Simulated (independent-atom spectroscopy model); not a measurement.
Angle-resolved photoemission from 1.7 nm ZnO on GaAs

Simulated: angle-resolved photoelectron peak ratio of a uniform film on a substrate, with effective attenuation lengths from TPP-2M inelastic mean free paths (nominal band gaps) corrected for elastic scattering by the single-scattering albedo, Dirac-Hartree-Slater cross sections, magic-angle geometry in the dipole approximation. Angles are from the surface normal. Film ZnO (5.08 g/cm³) on GaAs (5.32 g/cm³), photon energy 1486.7 eV, peaks Zn 2p3/2 (film) and Ga 2p3/2 (substrate).

Attenuation lengths: 0.918 nm for the film peak in the film, 0.777 nm for the substrate peak in the film and 0.826 nm in the substrate.

The ratio is R = R∞·[1 − exp(−d/(L_f cos θ))]/exp(−d/(L_s cos θ)), with L_f and L_s the first two lengths and R∞ = 1.676 the ratio of the bulk signals, which holds the third.

```csv
emission angle (°),film/substrate ratio
0,12.6
10,13.1
20,14.8
30,18.5
40,26.5
45,34.3
50,47.5
55,72.9
```
